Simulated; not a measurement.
Input file for the program:

Input:
```yaml
crystal:
  lattice:
    - [0.0, 2.741839246, 2.741839246]
    - [2.741839246, 0.0, 2.741839246]
    - [2.741839246, 2.741839246, 0.0]
  atoms:
    - { symbol: O, position: [0.75, 0.75, 0.75] }
    - { symbol: Sn, position: [0.0, 0.0, 0.0] }
kpoints:
  mp_grid: { grid: [13, 13, 13] }
basis: { xc_grid: 2 }
hamiltonian:
  xc: pbe
  pseudopotentials: { kind: paw }
scf:
  occupations: { method: gaussian, width: 0.05 }
relax:
  f_tol: 0.01
  max_steps: 60
  cell: { stress_tol: 0.008 }
output: { eigenvalues: true }
```

Output (shortened):

```
Pseudopotential: O, paw, valence charge 6
Pseudopotential: Sn, paw, valence charge 14
Functional definition: PBE
Crystal: 2 atoms, lattice volume = 41.225 Å³
Basis set: ecut = 420 eV, 821 PW (Γ), exchange–correlation on 54×54×54 points (8 copies of the dense FFT grid, shifted against one another)
Bands: 14, of which v1, the nominal top of the filled ones, is band 10 counted from 1 (9 counted from 0)
Symmetry: 24 space group operations
Space group: F-43m (ITA 216), of the structure as read, at distance tolerance 3.5e-5 Å
k-points: 84 of 2197 (time reversal used)
SCF iter   1: F=—  HF=-6590.786498 eV  |F-HF|=—  |Δ(HF+E_count)|=         —  Δρ=5.75e-3  dr2=1.51e-2  ethr=1.77e-3  ⟨swp⟩=5.7  Hψ=6477  notcnv=0
preconditioner: auto → Kerker (q_TF=auto, 2.418 Å⁻¹)
SCF iter   2: F=—  HF=-6590.783908 eV  |F-HF|=—  |Δ(HF+E_count)|=   2.59e-3  Δρ=3.04e-3  dr2=2.38e-3  ethr=7.54e-5  ⟨swp⟩=2.3  Hψ=2433  notcnv=0
preconditioner: auto → none
SCF iter   3: F=—  HF=-6590.783625 eV  |F-HF|=—  |Δ(HF+E_count)|=   2.83e-4  Δρ=8.04e-4  dr2=1.50e-4  ethr=1.19e-5  ⟨swp⟩=2.0  Hψ=1404  notcnv=0
SCF iter   4: F=—  HF=-6590.783763 eV  |F-HF|=—  |Δ(HF+E_count)|=   1.37e-4  Δρ=1.58e-4  dr2=9.49e-6  ethr=7.50e-7  ⟨swp⟩=2.0  Hψ=1521  notcnv=0
SCF iter   5: F=—  HF=-6590.783762 eV  |F-HF|=—  |Δ(HF+E_count)|=   2.41e-7  Δρ=2.19e-5  dr2=1.53e-7  ethr=4.74e-8  ⟨swp⟩=2.0  Hψ=2015  notcnv=0
SCF iter   6: F=-6590.783762 eV  HF=-6590.783762 eV  |F-HF|=7.55e-8  |Δ(HF+E_count)|=   1.80e-7  Δρ=1.43e-5  dr2=8.33e-8  ethr=5.00e-10  ⟨swp⟩=6.2  Hψ=5249  notcnv=0
SCF 1 converged in 6 iterations: F = -6590.783762 eV  dr2 = 8.33e-8
relax step   1: F+E_penalty+E_count = -6590.78376241 eV  Δ(F+E_penalty+E_count) = +0.000e0 eV  max|allowed force component| = 5.921e-16 eV/Å  Δτ_max = 0.0000 Å  P = -0.149 GPa  Ω = 41.225 Å³  (6 SCF iters, dr2 threshold 1.00e-7 eV, accepted)
Crystal: 2 atoms, lattice volume = 41.111 Å³
iter 1 solved again at ethr=3.21e-8 eV; its pass at ethr=3.10e-3 eV (dr2=6.42e-6 eV) is discarded
SCF iter   1: F=—  HF=-6590.784039 eV  |F-HF|=—  |Δ(HF+E_count)|=         —  Δρ=9.17e-5  dr2=2.70e-6  ethr=3.21e-8  ⟨swp⟩=2.6  Hψ=7825  notcnv=0
preconditioner: auto → none
SCF iter   2: F=—  HF=-6590.784037 eV  |F-HF|=—  |Δ(HF+E_count)|=   1.40e-6  Δρ=3.24e-5  dr2=4.93e-7  ethr=1.35e-8  ⟨swp⟩=2.0  Hψ=1598  notcnv=0
SCF iter   3: F=—  HF=-6590.784038 eV  |F-HF|=—  |Δ(HF+E_count)|=   2.28e-7  Δρ=4.81e-5  dr2=9.60e-7  ethr=2.47e-9  ⟨swp⟩=2.0  Hψ=1474  notcnv=0
SCF iter   4: F=-6590.784038 eV  HF=-6590.784038 eV  |F-HF|=1.86e-8  |Δ(HF+E_count)|=   1.67e-7  Δρ=9.63e-6  dr2=2.94e-8  ethr=2.78e-10  ⟨swp⟩=3.1  Hψ=4333  notcnv=0
SCF 2 converged in 4 iterations: F = -6590.784038 eV  dr2 = 2.94e-8
relax step   2: F+E_penalty+E_count = -6590.78403753 eV  Δ(F+E_penalty+E_count) = -2.751e-4 eV  max|allowed force component| = 7.957e-16 eV/Å  Δτ_max = 0.0000 Å  P = +0.024 GPa  Ω = 41.111 Å³  energy of the carried Pulay correction = +2.304e-4 eV  (4 SCF …
Crystal: 2 atoms, lattice volume = 41.126 Å³
iter 1 solved again at ethr=7.65e-10 eV; its pass at ethr=3.10e-3 eV (dr2=1.53e-7 eV) is discarded
SCF iter   1: F=—  HF=-6590.784008 eV  |F-HF|=—  |Δ(HF+E_count)|=         —  Δρ=1.79e-5  dr2=7.46e-8  ethr=7.65e-10  ⟨swp⟩=2.1  Hψ=7733  notcnv=0
preconditioner: auto → none
SCF iter   2: F=—  HF=-6590.784007 eV  |F-HF|=—  |Δ(HF+E_count)|=   1.12e-6  Δρ=8.97e-6  dr2=5.05e-8  ethr=3.73e-10  ⟨swp⟩=2.0  Hψ=1598  notcnv=0
SCF iter   3: F=—  HF=-6590.784007 eV  |F-HF|=—  |Δ(HF+E_count)|=   5.62e-9  Δρ=9.10e-6  dr2=2.41e-8  ethr=2.52e-10  ⟨swp⟩=2.0  Hψ=1509  notcnv=0
SCF iter   4: F=—  HF=-6590.784007 eV  |F-HF|=—  |Δ(HF+E_count)|=   4.46e-9  Δρ=2.53e-6  dr2=1.79e-9  ethr=1.21e-10  ⟨swp⟩=1.5  Hψ=1285  notcnv=0
SCF iter   5: F=-6590.784007 eV  HF=-6590.784007 eV  |F-HF|=2.27e-11  |Δ(HF+E_count)|=  3.17e-10  Δρ=3.73e-7  dr2=4.16e-11  ethr=7.03e-12  ⟨swp⟩=4.2  Hψ=3557  notcnv=0
SCF 3 converged in 5 iterations: F = -6590.784007 eV  dr2 = 4.16e-11
relax step   3: F+E_penalty+E_count = -6590.78400713 eV  Δ(F+E_penalty+E_count) = +3.040e-5 eV  max|allowed force component| = 6.846e-16 eV/Å  Δτ_max = 0.0000 Å  P =  0.000 GPa  Ω = 41.126 Å³  energy of the carried Pulay correction = +1.988e-4 eV  (5 SCF …
Crystal: 2 atoms, lattice volume = 41.126 Å³
iter 1 solved again at ethr=6.63e-8 eV; its pass at ethr=3.10e-3 eV (dr2=1.33e-5 eV) is discarded
SCF iter   1: F=—  HF=-6590.783782 eV  |F-HF|=—  |Δ(HF+E_count)|=         —  Δρ=1.58e-5  dr2=1.88e-8  ethr=6.63e-8  ⟨swp⟩=3.0  Hψ=9388  notcnv=0
preconditioner: auto → none
SCF iter   2: F=—  HF=-6590.783782 eV  |F-HF|=—  |Δ(HF+E_count)|=   2.50e-7  Δρ=1.02e-5  dr2=3.18e-8  ethr=9.42e-11  ⟨swp⟩=2.2  Hψ=2048  notcnv=0
SCF iter   3: F=—  HF=-6590.783782 eV  |F-HF|=—  |Δ(HF+E_count)|=   1.20e-9  Δρ=6.80e-6  dr2=8.26e-9  ethr=9.42e-11  ⟨swp⟩=2.0  Hψ=1598  notcnv=0
SCF iter   4: F=—  HF=-6590.783782 eV  |F-HF|=—  |Δ(HF+E_count)|=   2.26e-9  Δρ=2.87e-6  dr2=1.48e-9  ethr=4.13e-11  ⟨swp⟩=1.5  Hψ=1395  notcnv=0
SCF iter   5: F=—  HF=-6590.783782 eV  |F-HF|=—  |Δ(HF+E_count)|=  5.89e-10  Δρ=6.47e-7  dr2=7.56e-11  ethr=7.40e-12  ⟨swp⟩=2.0  Hψ=1413  notcnv=0
SCF iter   6: F=—  HF=-6590.783782 eV  |F-HF|=—  |Δ(HF+E_count)|=  4.27e-11  Δρ=7.88e-8  dr2=8.61e-13  ethr=3.78e-13 (applied; sched 1.00e-12)  ⟨swp⟩=2.0  Hψ=1596  notcnv=0
SCF iter   7: F=-6590.783782 eV  HF=-6590.783782 eV  |F-HF|=9.09e-13  |Δ(HF+E_count)|=  3.64e-12  Δρ=5.88e-9  dr2=1.07e-14  ethr=1.00e-12  ⟨swp⟩=5.4  Hψ=4302  notcnv=0
SCF 4 converged in 7 iterations: F = -6590.783782 eV  dr2 = 1.07e-14
relax step   4: F+E_penalty+E_count = -6590.78378168 eV  Δ(F+E_penalty+E_count) = +2.254e-4 eV  max|allowed force component| = 7.587e-16 eV/Å  Δτ_max = 0.0000 Å  P = -0.007 GPa  Ω = 41.126 Å³  stress off target by 6.90e-3 GPa  SCF on the basis re-selected at …
basis re-selected at this cell: Δ(F+E_penalty+E_count) = +2.254e-4 eV, ΔP = -0.007 GPa vs the last step
the relaxation is at rest under the 24 symmetry operations that the run kept from its start: a minimum is not shown …
SCF converged after 7 iterations
Free energy (F): -6590.783782 eV
Harris-Foulkes:  -6590.783782 eV  (|F-HF|=9.09e-13)
Internal energy: -6590.783145 eV  (E = F + TS)
E sigma→0 (E₀):  -6590.783463 eV
Entropy (-TS):   -0.000636 eV (-0.318 meV/atom)
Fermi energy:    8.063572 eV
--- Per-component energies (eV) ---
  E_band       = -125.773091
  E_kinetic    = 358.135023
  E_local      = -1360.547100  (includes V_loc(G=0)·N_el)
  E_nonlocal   = 15.104826
  E_hartree    = 718.195964
  E_xc         = -456.588141
  E_vxc        = -189.999553  (∫ρ·V_xc dr)
  E_paw        = -4290.371120  (= ΣΔE_a)
  E_vpaw       = -384.860548  (= ΣTr[D̂ρ^β])
  E_aug_tail   = 0.002331  (compensation charges beyond the density's cutoff)
  E_ewald      = -1574.714929
  E_smearing   = -0.000636  (= −TS)
  E_closure    = 0.000000  (closes the sum)
  Σ components = -6590.783782   (vs F -6590.783782, Δ=0.00e0)
  [band-id]    e_kinetic+e_local+e_nonlocal+2·e_hartree+e_vxc+e_vpaw+e_augmentation_tail = -125.773093   (vs E_band -125.773091, Δ=-2.03e-6)
--- Forces (eV/Å), atoms counted from 1 ---
  atom   1  O      0.00000000     0.00000000     0.00000000
  atom   2  Sn     0.00000000     0.00000000     0.00000000
  max |Σ_I F_I| component: 1.85e-16 eV/Å
--- Stress (GPa, compression-positive) ---
       -0.006901       0.000000       0.000000
        0.000000      -0.006901       0.000000
        0.000000       0.000000      -0.006901
  P = ⅓ Tr σ = -0.0069 GPa (-0.069 kbar)
--- Band table (eV; the first three rows and the last of 84) ---
  k-point 0: bands = ["-13.5841", "-13.5841", "-13.5841", "-13.5462", "-13.5462", "-10.5495", "1.8629", "4.6493", "4.6493", "4.6493", "12.5120", "12.5120", "12.5120", "16.9480"]
  k-point 1: bands = ["-13.5902", "-13.5825", "-13.5825", "-13.5461", "-13.5461", "-10.5201", "1.7550", "4.6235", "4.6235", "4.7515", "12.1477", "12.5415", "12.5415", "17.3588"]
  k-point 2: bands = ["-13.6067", "-13.5786", "-13.5786", "-13.5455", "-13.5455", "-10.4375", "1.4807", "4.5540", "4.5540", "5.0016", "11.4110", "12.6098", "12.6098", "17.6619"]
  k-point 83: bands = ["-13.7119", "-13.5622", "-13.5568", "-13.5369", "-13.5269", "-9.8344", "0.6390", "3.0528", "3.3169", "8.0574", "9.4690", "10.7491", "12.5854", "15.8795"]
--- Relaxed structure (3 steps of the walk, 3 accepted, 1 SCFs on fresh bases) ---
  F+E_penalty+E_count = -6590.78378168 eV   max|allowed force component| = 7.587e-16 eV/Å   (the final SCF, on the basis selected at the relaxed cell)
  cell:  # Å, volume = 41.1263 Å³
    - [0.0, 2.7396587046926433, 2.7396587046926433]
    - [2.7396587046926433, 0.0, 2.7396587046926433]
    - [2.7396587046926433, 2.7396587046926433, 0.0]
  atoms:
    - { symbol: O, position: [0.75, 0.75, 0.75] }
    - { symbol: Sn, position: [0.0, 0.0, 0.0] }
```

Cost: very roughly 27 core-seconds on shared cores.

The start of the workflow was typed in or built on a structure type; neither database checked (COD, Materials Project) lists it. It is not the phase usual at ambient conditions (space group No. 129). The PBE relaxation kept the symmetry of its start; whether a distortion lowers the energy is not shown. Scalar-relativistic: spin–orbit coupling is off unless named, which matters more the heavier the elements.

Potentials: the later of the program's two PAW sets.

The program is a plane-wave DFT code.
